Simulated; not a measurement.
Unnamed-code input:

Unnamed-code input:
```yaml
crystal:
  lattice:
    - [5.7609859935, 0.0, 0.0]
    - [0.0, 5.7609859935, 0.0]
    - [0.0, 0.0, 5.7609859935]
  atoms:
    - { symbol: Fe, position: [0.2542333841, 0.2542333841, 0.7457666159] }
    - { symbol: Fe, position: [0.7457666159, 0.7457666159, 0.2542333841] }
    - { symbol: Fe, position: [0.7457666159, 0.2542333841, 0.7457666159] }
    - { symbol: Fe, position: [0.2542333841, 0.7457666159, 0.2542333841] }
    - { symbol: Fe, position: [0.7457666159, 0.7457666159, 0.7457666159] }
    - { symbol: Fe, position: [0.2542333841, 0.2542333841, 0.2542333841] }
    - { symbol: Fe, position: [0.2542333841, 0.7457666159, 0.7457666159] }
    - { symbol: Fe, position: [0.7457666159, 0.2542333841, 0.2542333841] }
    - { symbol: Fe, position: [0.5, 0.0, 0.5] }
    - { symbol: Fe, position: [0.0, 0.5, 0.5] }
    - { symbol: Fe, position: [0.5, 0.5, 0.0] }
    - { symbol: Fe, position: [0.5, 0.5, 0.5] }
    - { symbol: Fe, position: [0.0, 0.0, 0.0] }
    - { symbol: Ge, position: [0.5, 0.0, 0.0] }
    - { symbol: Ge, position: [0.0, 0.5, 0.0] }
    - { symbol: Ge, position: [0.0, 0.0, 0.5] }
kpoints:
  mp_grid: { grid: [7, 7, 7] }
  band_path:
    path:
      - [[0.0, 0.0, 0.0], [0.0, 0.5, 0.0], [0.5, 0.5, 0.0], [0.0, 0.0, 0.0], [0.5, 0.5, 0.5], [0.0, 0.5, 0.0]]  # Γ-X-M-Γ-R-X
      - [[0.5, 0.5, 0.5], [0.5, 0.5, 0.0]]  # R-M
    npoints: 10
hamiltonian:
  xc: r2scan
  pseudopotentials: { kind: paw }
magnetization: { spin_polarized: true }
scf:
  n_extra_bands: 50
  convergence: { dr2_threshold: 0.0000000001 }
  occupations: { method: gaussian, width: 0.05 }
checkpoint: { write: metal.run }
output:
  forces: true
  stress: true
  eigenvalues: true
  cutoff_correction: 700 eV
  dos:
    e_range: [-15.0, 12.0]
    de: 0.05
    nscf_kmesh: { grid: [11, 11, 11] }
    projected: { site_lists: { cell: [Fe, Ge] } }
```

Output (shortened):

```
Pseudopotentials: kind: paw
Pseudopotential: Fe, paw, valence charge 16
Pseudopotential: Ge, paw, valence charge 14
Functional definition: r2SCAN
Crystal: 16 atoms, lattice volume = 191.201 Å³
Basis set: ecut = 500 eV, 4945 PW (Γ), exchange–correlation on 180×180×180 points (64 copies of the dense FFT grid, shifted against one another)
Bands: 175, of which v1, the nominal top of the filled ones, is band 125 counted from 1 (124 counted from 0)
Symmetry: 48 space group operations
Space group: Pm-3m (ITA 221), of the structure as read, at distance tolerance 5.8e-5 Å
k-points: 20 of 343
PAW frozen core: Fe, regenerated for the run's functional
PAW frozen core: Ge, regenerated for the run's functional
Initial density: superposition of atomic densities (chi_scale 0.1, normalization cell)
Initial wavefunctions: pseudopotential atomic-orbital guess
Eigensolver: davidson
Functional: x = r2scan, c = r2scan; τ floored in thin density (d = 2e-4 eV/Å³)
Mixer restart at iter 1: flushing history
all-band conjugate gradients solve this SCF's bands
spin=Collinear: Kerker preconditioning applied to the charge; magnetization (m = ρ↑ − ρ↓) channel mixes plain (no charge-response kernel on spin).
Mixer restart at iter 6: flushing history
SCF 1 converged in 25 iterations: F = -71225.861369 eV  dr2 = 6.00e-12
Stability not checked (another_mixer)
SCF converged after 25 iterations
Magnetization: 32.7640 μB (141.3820 up, 108.6180 down)
Absolute magnetization: 36.3566 μB (∫|ρ↑−ρ↓|, with the PAW one-centre terms)
Spin contamination: 1.1455 ħ² per cell (⟨S²⟩ above its minimum at these occupations)
Per-site moments (μB) at R_I (Å): [(2.5789635164952927, 1.0115894445949707), (2.5789635164952935, 1.0115894445949707), (2.578963516495294, 1.0115894445949707), (2.5789635164952927, 1.0115894445949707), (2.578963516495293, 1.011589444594971), …
Free energy (F): -71225.861369 eV
Harris-Foulkes:  -71225.861369 eV  (|F-HF|=0.00e0)
Internal energy: -71225.849450 eV  (E = F + TS)
E sigma→0 (E₀):  -71225.855410 eV
Entropy (-TS):   -0.011919 eV (-0.745 meV/atom)
Estimated correction to a cutoff of 700 eV: -0.034096 eV
Fermi energy:    18.116640 eV
--- Per-component energies (eV) ---
  E_band       = -3265.336846
  E_kinetic    = 4889.419648
  E_local      = -33123.618116  (includes V_loc(G=0)·N_el)
  E_nonlocal   = 4172.204589
  E_hartree    = 14099.521128
  E_xc         = -1680.208709
  E_vxc        = -2391.650145  (∫ρ·V_xc dr)
  E_paw        = -24043.366858  (= ΣΔE_a)
  E_vpaw       = -5180.075725  (= ΣTr[D̂ρ^β])
  E_aug_tail   = 0.003467  (compensation charges beyond the density's cutoff)
  E_vtau       = 169.337593  (kinetic-family band-sum trace: ∫τ·v_τ [+ j·A + Jᵃ·Aᵃ] dr)
  E_ewald      = -35532.784128
  E_core_change = -7.020471  (= ΣΔE_core)
  E_smearing   = -0.011919  (= −TS)
  E_closure    = 0.000000  (closes the sum)
  Σ components = -71225.861369   (vs F -71225.861369, Δ=0.00e0)
--- Forces (eV/Å), atoms counted from 1 ---
  atom   1  Fe    -0.00015857    -0.00015857     0.00015857
  atom   2  Fe     0.00015857     0.00015857    -0.00015857
  atom   3  Fe     0.00015857    -0.00015857     0.00015857
  atom   4  Fe    -0.00015857     0.00015857    -0.00015857
  atom   5  Fe     0.00015857     0.00015857     0.00015857
  atom   6  Fe    -0.00015857    -0.00015857    -0.00015857
  atom   7  Fe    -0.00015857     0.00015857     0.00015857
  atom   8  Fe     0.00015857    -0.00015857    -0.00015857
  atom   9  Fe     0.00000000     0.00000000     0.00000000
  atom  10  Fe     0.00000000     0.00000000     0.00000000
  atom  11  Fe     0.00000000     0.00000000     0.00000000
  atom  12  Fe     0.00000000     0.00000000     0.00000000
  atom  13  Fe     0.00000000     0.00000000     0.00000000
  atom  14  Ge     0.00000000     0.00000000     0.00000000
  atom  15  Ge     0.00000000     0.00000000     0.00000000
  atom  16  Ge     0.00000000     0.00000000     0.00000000
  max |Σ_I F_I| component: 4.66e-18 eV/Å
--- Stress (GPa, compression-positive) ---
       -0.005707       0.000000       0.000000
        0.000000      -0.005707       0.000000
        0.000000       0.000000      -0.005707
  P = ⅓ Tr σ = -0.0057 GPa (-0.057 kbar)
  The stress holds the Pulay correction. Without it, at fixed plane waves, as pw.x and ABINIT print it: P = -0.1833 GPa
  The stress includes an estimate of the error left by incomplete SCF convergence (largest component  0.0000 GPa …
--- Band table (eV; the first three rows and the last of 40) ---
  k-point 0 ↑: bands = ["-74.2700", "-74.2520", "-74.1749", "-74.1646", "-74.1646", "-74.1646", "-74.1603", "-74.1603", "-74.1603", "-74.1562", "-74.1023", "-74.1023", "-74.0859", "-39.0827", "-39.0827", "-39.0827", "-39.0098", "-39.0098", "-39.0098", …
  k-point 1 ↑: bands = ["-74.2698", "-74.2521", "-74.1746", "-74.1653", "-74.1644", "-74.1644", "-74.1605", "-74.1605", "-74.1601", "-74.1564", "-74.1023", "-74.1014", "-74.0865", "-39.0789", "-39.0787", "-39.0787", "-39.0101", "-39.0063", "-39.0063", …
  k-point 2 ↑: bands = ["-74.2693", "-74.2525", "-74.1736", "-74.1672", "-74.1638", "-74.1638", "-74.1611", "-74.1611", "-74.1596", "-74.1569", "-74.1023", "-74.0991", "-74.0881", "-39.0677", "-39.0673", "-39.0673", "-39.0108", "-39.0027", "-39.0005", …
  k-point 19 ↓: bands = ["-70.2506", "-70.2479", "-70.2479", "-70.2473", "-70.2456", "-70.2445", "-70.2445", "-70.2432", "-70.0006", "-69.9282", "-69.9282", "-69.9279", "-69.8417", "-35.0808", "-35.0808", "-35.0783", "-35.0749", "-35.0749", "-35.0679", …
  band table: 175 of 175 bands, residual norms ≤ 1.0e-3 eV
```

Cost: roughly 13 core-minutes on shared cores.

The first step of the workflow began from a Materials Project structure, measured or hypothetical; the Crystallography Open Database copy checked does not list it. Whether it is the stable phase at ambient conditions was not checked. Symmetry was held in the r²SCAN relaxation; its stability against distortions is not shown here. The run started spin-polarised, from site moments not listed in the input above. Spin order of the final state: ferromagnetic, the only order run, not a proven ground state. Other orbital occupations within this spin state were not tried. For itinerant 3d metals, meta-GGAs of the SCAN family and hybrids are commonly reported to give too large moments. Scalar-relativistic: spin–orbit coupling is off unless named, which matters more the heavier the elements.

Potentials: the later of the program's two PAW sets.

The unnamed code is a plane-wave DFT program.
